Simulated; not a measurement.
GdN (rock salt, space group No. 225), DFT-PBEsol with PAW potentials, all energies at zero smearing, with the estimated change up to a 700 eV cutoff added, with one set of potentials and settings (totals compare only within such a set). Cell of 2 atoms (1 N, 1 Gd): -9609.877 eV.

| element | reference phase | E (eV/atom) |
|---|---|---|
| N | P2_13, 8 atoms in the cell | -378.4882 |
| Gd | P6_3/mmc, 2 atoms in the cell, antiferromagnetic in this run (real Gd orders ferromagnetically) | -9227.9850 |

Formation energy per atom, worked out: (-9609.877 − 1×(-378.4882) − 1×(-9227.9850))/2 = -1.702 eV/atom (-164 kJ per mol of atoms), at 0 K, without zero-point energy or fitted corrections.

Space group Fm-3m (rock salt). The PBEsol relaxation kept the symmetry of its start. The final state is ferromagnetic, chosen from 3 collinear starts compared on coarse meshes (ties went to the first, and starts can fall back to one state), not a proven ground state. Caveat: open 4f shells can settle in a state that is not the lowest. No Hubbard U is applied. The references are the lowest solids computed at this level, not always the standard phases (solids in place of the gases). Scalar-relativistic: spin–orbit coupling is off unless named, which matters more the heavier the elements.

Potentials: the later of the program's two PAW sets.
